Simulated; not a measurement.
In plane-wave PAW PBEsol, HfO2 in the orthorhombic phase (Pbca; Hf on 8c, O on 8c, O on 8c) relaxes to a = 5.046 Å, b = 9.983 Å, c = 5.219 Å. O on 8c has 3 nearest neighbours from 2.04 Å (trigonal planar). Against the elements it lies at -3.50 eV/atom, with no fitted shifts.

It is gapped at this level: 4.23 eV (indirect). HSE06 on the same cell gives 6.00 eV. Electrons at the band edge weigh 0.94, 0.94, 2.2 mₑ (principal values).

An equation-of-state fit gives a bulk modulus of 226 GPa. The elastic constants imply a Debye temperature near 496 K. Born charges are Hf +5.24, O -2.65 to -2.59 e.

The first step of the workflow began from a Materials Project structure, measured or hypothetical; the Crystallography Open Database files this formula in space group No. 61, but the cells were not matched. It is not the phase usual at ambient conditions (space group No. 14, 29). Symmetry was held in the PBEsol relaxation; its stability against distortions is not shown here. The run is not spin-polarised. The references are the lowest solids computed at this level, not always the standard phases (solids in place of the gases). Scalar-relativistic: spin–orbit coupling is off unless named, which matters more the heavier the elements.

Potentials: the earlier of the program's two PAW sets. The files were generated under PBE; for other functionals the program regenerates the frozen cores, and for LDA and PBEsol the local potential too.
